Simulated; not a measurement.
Formation energy of NiAs-type AcAs

Computed with an electronic-structure code (plane waves, PAW, 600 eV cutoff): PBE, scalar-relativistic, no spin polarisation, Γ-centred 10×10×6 mesh, 0.05 eV Gaussian smearing; PAW files: the program's generated set soft_2.

This is a trial structure made by placing the elements on a prototype's sites, so it needn't be the stable form.

The structure is hexagonal, space group P6_3/mmc (No. 194). The conventional cell has a = 4.476 Å, b = 4.476 Å, c = 7.871 Å, α = 90.00°, β = 90.00°, γ = 120.00°. Ac (site symmetry -3m) has 6 As at 3.25 Å as nearest neighbours. As (site symmetry -6m2) is surrounded by 6 Ac at 3.25 Å. (Shells end 15 % past the nearest neighbour.)

The elements were computed in their standard states with the same datasets, cutoff and functional (metals past bismuth relaxed, though not below 94.5 % of their measured volumes, the rest of the way estimated from pressure and bulk modulus). Total energies depend on the potentials used, so only differences within one code and one set of settings carry meaning.

Energy of the relaxed cell (4 atoms, smearing extrapolated to zero): -41786.630 eV. Elements, in eV/atom: Ac -16034.583, As -4856.137.

What is the formation energy?

[-41786.630 − (2 × -16034.583 + 2 × -4856.137)] / 4 = -1.30 eV/atom, or -125 kJ per mole of atoms.

The value is for 0 K, without zero-point energy. A negative value shows stability against the elements alone, not against other compounds or structures.

Bader charges against formal ones: Ac +1.71 (+3), As −1.71 (−3). The cations give up 57 % of the formal charge; Bader charges stay under formal ones because the anions' density reaches into the cations' basins, the more so the higher the formal charge and the softer the anion.

Formal charges Ac³⁺, As³⁻ balance and leave closed shells on every ion, so a band insulator is expected, and the gap is 0.08 eV (close to the smearing width).

These numbers lack spin–orbit coupling.

Wall times with 4 atoms in the input, where recorded: PBE fixed-volume relaxation (7 runs), 18 to 42 s each; PBE single point, 46 s. They ran on 2 threads of Intel Xeon 6975P-C (Granite Rapids). Launch command: `dft run input.yaml --threads 2 --pin off --max-ram 3072MiB --backend cpu --events-out ev --progress --plain --runs-dir out`. This isn't a like-for-like benchmark. The hosts were shared with other jobs. The program was a development build.
